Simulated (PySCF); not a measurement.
## CuI (SMILES [Cu][I]): values from several kinds of calculation

| quantity | value | level | conditions |
|---|---|---|---|
| dipole moment | 4.72 D | CAM-B3LYP/def2-TZVPD, PySCF | [1] |
| dipole moment | 6.30 D | HF/def2-TZVPD, PySCF | [1] |
| dipole moment | 3.81 D | PBE/def2-TZVPD, PySCF | [1] |
| dipole moment | 4.64 D | PBE0/def2-TZVPD, PySCF | [1] |
| dipole moment | 4.28 D | r2SCAN/def2-TZVPD, PySCF | [1] |
| highest occupied level | -8.09 eV | CAM-B3LYP/def2-TZVPD, PySCF | [1] |
| highest occupied level | -9.02 eV | HF/def2-TZVPD, PySCF | [1] |
| highest occupied level | -5.76 eV | PBE/def2-TZVPD, PySCF | [1] |
| highest occupied level | -6.84 eV | PBE0/def2-TZVPD, PySCF | [1] |
| highest occupied level | -5.90 eV | r2SCAN/def2-TZVPD, PySCF | [1] |
| mean static polarisability | 61.0 bohr³ | CAM-B3LYP/def2-TZVPD, PySCF | [1] |
| mean static polarisability | 54.4 bohr³ | HF/def2-TZVPD, PySCF | [1] |
| mean static polarisability | 66.5 bohr³ | PBE/def2-TZVPD, PySCF | [1] |
| mean static polarisability | 62.0 bohr³ | PBE0/def2-TZVPD, PySCF | [1] |
| mean static polarisability | 64.4 bohr³ | r2SCAN/def2-TZVPD, PySCF | [1] |
| orbital gap | 5.92 eV | CAM-B3LYP/def2-TZVPD, PySCF | [1] |
| orbital gap | 8.63 eV | HF/def2-TZVPD, PySCF | [1] |
| orbital gap | 1.93 eV | PBE/def2-TZVPD, PySCF | [1] |
| orbital gap | 3.92 eV | PBE0/def2-TZVPD, PySCF | [1] |
| orbital gap | 2.35 eV | r2SCAN/def2-TZVPD, PySCF | [1] |

[1] gas phase, geometry PBE0-D3(BJ)/def2-TZVP.

Levels differ between rows, so values are not all on one footing.
